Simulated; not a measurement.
Input file for the unnamed code:

Unnamed-code input:
```yaml
crystal:
  lattice:
    - [3.3470882909, -5.291973281, 0.0]
    - [3.3470882909, 5.291973281, 0.0]
    - [0.0, 0.0, 5.5838782021]
  atoms:
    - { symbol: Ba, position: [0.6507397333, 0.3492602667, 0.75] }
    - { symbol: Ba, position: [0.3492602667, 0.6507397333, 0.25] }
    - { symbol: Pd, position: [0.0, 0.0, 0.5] }
    - { symbol: Pd, position: [0.0, 0.0, 0.0] }
    - { symbol: S, position: [0.1426303073, 0.3338237835, 0.75] }
    - { symbol: S, position: [0.8573696927, 0.6661762165, 0.25] }
    - { symbol: S, position: [0.3338237835, 0.1426303073, 0.25] }
    - { symbol: S, position: [0.6661762165, 0.8573696927, 0.75] }
kpoints:
  mp_grid: { grid: [5, 5, 5] }
  band_path:
    path:
      - [[0.0, 0.0, 0.0], [-0.5, 0.5, 0.0], [-0.3500089943, 0.6499910057, 0.0]]  # Γ-Y-C_0
      - [[0.3500089943, 0.3500089943, 0.0], [0.0, 0.0, 0.0], [0.0, 0.0, 0.5], [0.3500089943, 0.3500089943, 0.5]]  # Σ_0-Γ-Z-A_0
      - [[-0.3500089943, 0.6499910057, 0.5], [-0.5, 0.5, 0.5], [-0.5, 0.5, 0.0]]  # E_0-T-Y
      - [[0.0, 0.0, 0.0], [0.0, 0.5, 0.0], [0.0, 0.5, 0.5], [0.0, 0.0, 0.5], [-0.5, 0.5, 0.5]]  # Γ-S-R-Z-T
      - [VBM, CBM]
    npoints: 10
basis: { xc_grid: 2 }
hamiltonian:
  xc: pbesol
  pseudopotentials: { kind: paw }
scf:
  n_extra_bands: 16
  convergence: { dr2_threshold: 0.0000000001 }
  occupations: { method: fixed }
checkpoint: { write: static.run }
output:
  forces: true
  stress: true
  eigenvalues: true
  cutoff_correction: 700 eV
  dos:
    e_range: [-15.0, 12.0]
    de: 0.05
    nscf_kmesh: { grid: [8, 8, 8] }
    projected: { site_lists: { cell: [Ba, Pd, S] } }
```

Output (shortened):

```
Pseudopotentials: kind: paw
Pseudopotential: Ba, paw, valence charge 10
Pseudopotential: Pd, paw, valence charge 18
Pseudopotential: S, paw, valence charge 6
Functional definition: PBEsol
Crystal: 8 atoms, lattice volume = 197.811 Å³
Basis set: ecut = 420 eV, 3833 PW (Γ), exchange–correlation on 90×90×80 points (8 copies of the dense FFT grid, shifted against one another)
Bands: 56, of which v1, the nominal top of the filled ones, is band 40 counted from 1 (39 counted from 0)
Symmetry: 8 space group operations
Space group: Cmcm (ITA 63), of the structure as read, at distance tolerance 5.8e-5 Å
k-points: 27 of 125
PAW frozen core: Ba, regenerated for the run's functional, and the local potential with it
PAW frozen core: Pd, regenerated for the run's functional, and the local potential with it
PAW frozen core: S, regenerated for the run's functional, and the local potential with it
Initial wavefunctions: pseudopotential atomic-orbital guess
Eigensolver: davidson
Functional: x = pbesol(κ = 0.804, μ = 0.12345679012345678), c = pbesol(β = 0.046)
SCF iter   1: F=—  HF=-29088.443587 eV  |F-HF|=—  |Δ(HF+E_count)|=         —  Δρ=5.80e-3  dr2=7.74e-2  ethr=1.77e-3  ⟨swp⟩=4.0  Hψ=5266  notcnv=0  defer=359
all-band conjugate gradients solve this SCF's bands
preconditioner: auto → Resta (q_TF=auto, 2.346 Å⁻¹)
SCF iter   2: F=—  HF=-29088.424682 eV  |F-HF|=—  |Δ(HF+E_count)|=   1.89e-2  Δρ=2.77e-3  dr2=1.54e-2  ethr=9.68e-5  ⟨swp⟩=2.2  Hψ=2857  notcnv=0  defer=378
SCF iter   3: F=—  HF=-29088.421147 eV  |F-HF|=—  |Δ(HF+E_count)|=   3.54e-3  Δρ=1.06e-3  dr2=2.91e-3  ethr=1.93e-5  ⟨swp⟩=2.1  Hψ=1979  notcnv=0  defer=377
SCF iter   4: F=—  HF=-29088.420758 eV  |F-HF|=—  |Δ(HF+E_count)|=   3.89e-4  Δρ=4.01e-4  dr2=3.11e-4  ethr=3.64e-6  ⟨swp⟩=2.0  Hψ=1816  notcnv=0  defer=378
SCF iter   5: F=—  HF=-29088.420754 eV  |F-HF|=—  |Δ(HF+E_count)|=   4.32e-6  Δρ=8.92e-5  dr2=2.44e-5  ethr=3.89e-7  ⟨swp⟩=2.0  Hψ=2299  notcnv=0  defer=320
SCF iter   6: F=—  HF=-29088.420843 eV  |F-HF|=—  |Δ(HF+E_count)|=   8.91e-5  Δρ=2.77e-5  dr2=2.22e-6  ethr=3.05e-8  ⟨swp⟩=2.4  Hψ=1929  notcnv=0  defer=292
SCF iter   7: F=—  HF=-29088.420724 eV  |F-HF|=—  |Δ(HF+E_count)|=   1.19e-4  Δρ=5.97e-6  dr2=8.73e-8  ethr=2.77e-9  ⟨swp⟩=2.0  Hψ=2144  notcnv=0  defer=285
SCF iter   8: F=—  HF=-29088.420725 eV  |F-HF|=—  |Δ(HF+E_count)|=   1.04e-7  Δρ=1.34e-6  dr2=6.18e-9  ethr=1.09e-10  ⟨swp⟩=2.0  Hψ=2132  notcnv=0  defer=285
SCF iter  10: F=-29088.420725 eV  HF=-29088.420725 eV  |F-HF|=7.28e-12  |Δ(HF+E_count)|=  4.80e-10  Δρ=9.67e-8  dr2=2.60e-11  ethr=1.00e-12  ⟨swp⟩=17.1  Hψ=10918  notcnv=0
SCF 1 converged in 10 iterations: F = -29088.420725 eV  dr2 = 2.60e-11
NSCF: frozen V_eff on 52 k-points
NSCF: frozen V_eff on 52 k-points
NSCF: frozen V_eff on 52 k-points
NSCF: frozen V_eff on 52 k-points
NSCF: frozen V_eff on 30 k-points
NSCF: frozen V_eff on 5 k-points
NSCF: frozen V_eff on 16 k-points
NSCF: frozen V_eff on 5 k-points
NSCF: frozen V_eff on 5 k-points
NSCF: frozen V_eff on 125 k-points
NSCF: frozen V_eff on 105 k-points
SCF converged after 10 iterations
Free energy (F): -29088.420725 eV
Harris-Foulkes:  -29088.420725 eV  (|F-HF|=7.28e-12)
Internal energy: -29088.420725 eV  (E = F + TS)
E sigma→0 (E₀):  -29088.420725 eV
Estimated correction to a cutoff of 700 eV: -0.008146 eV
Fermi energy:    8.754258 eV
--- Per-component energies (eV) ---
  E_band       = -713.666906
  E_kinetic    = 1796.357308
  E_local      = -8601.117040  (includes V_loc(G=0)·N_el)
  E_nonlocal   = 668.711654
  E_hartree    = 3611.371176
  E_xc         = -1056.795143
  E_vxc        = -1047.290373  (∫ρ·V_xc dr)
  E_paw        = -19987.388800  (= ΣΔE_a)
  E_vpaw       = -753.071213  (= ΣTr[D̂ρ^β])
  E_aug_tail   = 0.000425  (compensation charges beyond the density's cutoff)
  E_ewald      = -5520.716017
  E_core_change = 1.155712  (= ΣΔE_core)
  E_smearing   =  0.000000  (= −TS)
  E_closure    = 0.000000  (closes the sum)
  Σ components = -29088.420725   (vs F -29088.420725, Δ=0.00e0)
  [band-id]    e_kinetic+e_local+e_nonlocal+2·e_hartree+e_vxc+e_vpaw+e_augmentation_tail = -713.666886   (vs E_band -713.666906, Δ=2.00e-5)
--- Forces (eV/Å), atoms counted from 1 ---
  atom   1  Ba     0.00000000     0.00045653     0.00000000
  atom   2  Ba     0.00000000    -0.00045653     0.00000000
  atom   3  Pd     0.00000000     0.00000000     0.00000000
  atom   4  Pd     0.00000000     0.00000000     0.00000000
  atom   5  S      0.00036649     0.00033431     0.00000000
  atom   6  S     -0.00036649    -0.00033431     0.00000000
  atom   7  S      0.00036649    -0.00033431     0.00000000
  atom   8  S     -0.00036649     0.00033431     0.00000000
  max |Σ_I F_I| component: 6.94e-18 eV/Å
--- Stress (GPa, compression-positive) ---
        0.002245       0.000000       0.000000
        0.000000       0.001783       0.000000
        0.000000       0.000000      -0.005205
  P = ⅓ Tr σ = -0.0004 GPa (-0.004 kbar)
  The stress holds the Pulay correction. Without it, at fixed plane waves, as pw.x and ABINIT print it: P = -0.0145 GPa
  The stress includes an estimate of the error left by incomplete SCF convergence (largest component  0.0000 GPa; it does not cover the PAW one-centre terms).
--- Band table (eV; the first three rows and the last of 27) ---
  k-point 0: bands = ["-75.7110", "-75.6954", "-41.7707", "-41.6941", "-41.6727", "-41.6342", "-41.0541", "-40.9749", "-18.3720", "-18.3257", "-4.6199", "-4.0140", "-3.9790", "-3.8629", "-3.8232", "-3.7902", "-3.5373", "-3.3502", "-3.2128", "-2.9838", "2.7087", "3.7561", "3.8800", "3.9047", "4.3617", "4.8003", "5.2288", "5.4116", "5.6553", "6.1964", "6.4643", "6.5559", "6.7456", "6.8006", "6.8452", "7.0887", "7.8938", "8.1502", "8.2567", "8.7543", "8.9422", "10.2029", "11.0019", "11.2280", "11.3596", "12.7523", "13.1461", "13.4543", "13.4670", "13.6179", "13.8424", "14.4369", "14.4369", "14.5795", "14.9630", "16.0657"]
  k-point 1: bands = ["-75.7095", "-75.6968", "-41.7570", "-41.6920", "-41.6747", "-41.6465", "-41.0475", "-40.9834", "-18.3671", "-18.3297", "-4.6342", "-4.1554", "-3.9467", "-3.9016", "-3.8391", "-3.6737", "-3.4440", "-3.2901", "-3.2171", "-3.0911", "2.9329", "3.7723", "3.8924", "3.9617", "4.4545", "4.6856", "5.1055", "5.2658", "5.8785", "5.9306", "6.2212", "6.2712", "6.9075", "7.0382", "7.0804", "7.2065", "7.8601", "8.1213", "8.2212", "8.3554", "9.4438", "9.9706", "11.0292", "11.5675", "11.9131", "12.5690", "13.1290", "13.2130", "13.2595", "13.3536", "13.8283", "13.9859", "14.0592", "14.3878", "15.5832", "15.7434"]
  k-point 2: bands = ["-75.7056", "-75.7008", "-41.7216", "-41.6867", "-41.6801", "-41.6794", "-41.0292", "-41.0048", "-18.3548", "-18.3405", "-4.6121", "-4.4593", "-3.7780", "-3.7720", "-3.7094", "-3.7077", "-3.4657", "-3.3462", "-3.2491", "-3.1293", "3.4997", "3.9515", "3.9688", "4.0300", "4.2989", "4.5242", "5.0132", "5.1329", "5.2570", "5.4658", "6.2646", "6.7975", "7.0239", "7.1508", "7.2812", "7.3750", "7.9269", "7.9652", "8.0313", "8.1085", "10.1004", "10.2767", "10.5960", "10.8163", "12.6713", "12.8804", "13.0420", "13.1800", "13.5184", "13.5997", "13.6428", "13.7576", "14.0454", "14.0733", "14.5413", "15.0725"]
  k-point 26: bands = ["-75.7056", "-75.7008", "-41.7216", "-41.6867", "-41.6801", "-41.6793", "-41.0292", "-41.0048", "-18.3497", "-18.3427", "-5.0946", "-4.8948", "-4.2951", "-4.0307", "-3.5639", "-3.5406", "-2.9835", "-2.7033", "-2.6881", "-2.5857", "3.3802", "3.7007", "3.9296", "3.9841", "4.0213", "4.0743", "4.8887", "5.0936", "5.0996", "5.3417", "6.3811", "6.6457", "6.8435", "6.9603", "6.9869", "7.0398", "7.4945", "7.7147", "7.7450", "7.9589", "10.0437", "10.3478", "11.5576", "12.1750", "12.6677", "13.2314", "13.4096", "13.5023", "13.8545", "14.1493", "14.6728", "14.7655", "15.0580", "15.3523", "15.3848", "15.4086"]
  band table: 56 of 56 bands, residual norms ≤ 1.0e-3 eV
```

Cost: roughly 2.8 core-minutes on shared cores.

The workflow started from a Materials Project entry (that database holds measured and hypothetical structures alike); the Crystallography Open Database copy checked does not list it. Its standing as an ambient phase is unchecked. Symmetry was held in the PBEsol relaxation; whether a distortion lowers the energy is not shown. No spin polarisation was allowed. Spin–orbit coupling is left out wherever it is not named.

Potentials: the later of the program's two PAW sets.

The unnamed code is a plane-wave DFT program.
